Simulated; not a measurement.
Task: Ga2Cu in space group P4/mmm (No. 123; Ga on 2h, Cu on 1a) is relaxed with PBE in a plane-wave PAW code. What lattice parameters of the conventional cell result?

Result: a = 2.856 Å, c = 5.853 Å.

Task: Give the free coordinates with the occupied sites.

Result: In one choice of origin and axes:

```
atom  site  symmetry       x       y       z
----  ----  --------  ------  ------  ------
Ga      2h       4mm  0.5000  0.5000  0.2838
Cu      1a     4/mmm  0.0000  0.0000  0.0000
```

The workflow started from a Materials Project entry (that database holds measured and hypothetical structures alike); the Crystallography Open Database files this formula in space group No. 123, but the cells were not matched. Its standing as an ambient phase is unchecked. The PBE relaxation kept the symmetry of its start; whether a distortion lowers the energy is not shown. No spin polarisation was allowed. Axis ratios of metals converge slowly with the k-mesh, so a and c are less sure than the volume.

Potentials: the earlier of the program's two PAW sets.
